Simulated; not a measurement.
**CdTeSe3 and its competing phases**

Computed with an electronic-structure code, DFT PBE, scalar-relativistic, plane waves, PAW. All cells share a 420 eV cutoff and Γ-centred k meshes spaced at most about 0.3 Å⁻¹ (about 0.25 or finer for metals, 2π included). No spin polarisation.

Energies over the elements count from the elements' standard structures at the same level, with no fitted energy shifts.

These are static total energies at zero pressure. No dispersion correction is applied, so the spacing and binding between layers, chains or molecules are poorly described (TeSe2 C2). These runs have no spin–orbit coupling, which can matter for Te. The reference forms of Se and Te are held partly by dispersion forces, which this level lacks.

The competitors are the elements and 9 reference phases of this chemical system (from databases or known types, among them Cd2TeSe, Cd4Te3Se, Cd4TeSe3, CdSe, CdSe2, CdTe, Te3Se, TeSe), relaxed at the same level; other known phases may be missing.

The candidate was reached from: random cell.

```
Cd Te Se
1.0
     3.04702    1.75920    4.44991
    -3.04702    1.75920    4.44991
     0.00000   -3.51839    4.44991
Cd Te Se
1 1 3
Direct
  0.00000 0.00000 0.00000
  0.50000 0.50000 0.50000
  0.00000 0.50000 0.00000
  0.00000 0.00000 0.50000
  0.50000 0.00000 0.00000
```

Question: Where does it stand against these competitors?

Answer: Not stable. Its formation energy is 0.212 eV/atom. The lowest competing mixture at this composition is this:

```csv
phase,space group,source,share of atoms,ΔE_f (eV/atom)
CdSe,F-43m (No. 216),Materials Project,0.4000,-0.633
TeSe2,C2 (No. 5),Materials Project,0.6000,-0.010
```

The mixture lies at -0.259 eV/atom, and the candidate lies 0.47 eV/atom above it. The candidate matches no cell in the subsets of the Crystallography Open Database and the Materials Project at hand. The margin is far too high for a likely synthesis.
